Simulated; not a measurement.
Values for one crystal, relaxed and computed with plane-wave PAW LDA; other levels are named.

```yaml
volume_per_atom: 14.22 Å³
electronic_character: metallic (no gap)
Density of states at the Fermi level: 0.23 states/eV per atom (mean over ±0.08 eV)
zone_centre_stability: no imaginary mode at Γ
Pressure derivative B′: 4.4
Bulk modulus (Birch–Murnaghan fit): 210 GPa
Formation energy from the elements (no fitted shifts): -0.50 eV/atom
```

Task: Which compound is it?
(A) BP, P6_222 (B on 3d, P on 3c)
(B) P2W, C2/m (P on 4i, P on 4i, W on 4i)
(C) Mo2N, R-3m (Mo on 6c, N on 3a)
(D) Te2W, Pmn2_1 (Pearson symbol oP12)

Result: B, P2W, C2/m (P on 4i, P on 4i, W on 4i)

The first step of the workflow began from a Materials Project structure, measured or hypothetical; the Crystallography Open Database files this formula in space group No. 12, but the cells were not matched. Whether it is the stable phase at ambient conditions was not checked. The LDA relaxation kept the symmetry of its start. No spin polarisation was allowed. The references are the lowest solids computed at this level, not always the standard phases. Spin–orbit coupling is left out wherever it is not named.

Potentials: the earlier of the program's two PAW sets. The files were generated under PBE; for other functionals the program regenerates the frozen cores, and for LDA and PBEsol the local potential too.
